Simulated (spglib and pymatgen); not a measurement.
```cif
data_Cu8Se12Si4
_chemical_formula_sum 'Si4 Cu8 Se12'
_space_group_name_H-M_alt 'Cc'
_space_group_IT_number 9
_space_group_name_Hall 'C -2yc'
_cell_length_a 6.67098
_cell_length_b 11.72368
_cell_length_c 6.68560
_cell_angle_alpha 90.000
_cell_angle_beta 108.467
_cell_angle_gamma 90.000
loop_
_atom_site_label
_atom_site_type_symbol
_atom_site_symmetry_multiplicity
_atom_site_Wyckoff_symbol
_atom_site_fract_x
_atom_site_fract_y
_atom_site_fract_z
_atom_site_occupancy
Si1 Si 4 a 0.02938 0.08486 0.02432 1
Cu1 Cu 4 a 0.01201 0.24520 0.50262 1
Cu2 Cu 4 a 0.00292 0.41300 0.00016 1
Se1 Se 4 a 0.38605 0.08474 0.12257 1
Se2 Se 4 a 0.39093 0.74193 0.12687 1
Se3 Se 4 a 0.39081 0.42146 0.14495 1
```

Question: Decompose the zone-centre vibrations into irreducible representations and say which are IR or Raman active.

Answer: Point group m, 12 atoms in the primitive cell, 36 modes. Γ = 18A' + 18A''. Acoustic: 2A' + A''. IR active: 16A' + 17A''. Raman active: 16A' + 17A''. Silent: none. (Labels as in phonopy's character tables, standard setting.)

The structure is the DFT-relaxed one (GGA, GGA+U or r2SCAN) of Materials Project entry mp-15896. Analysis: spglib and pymatgen, 0.01 Å.
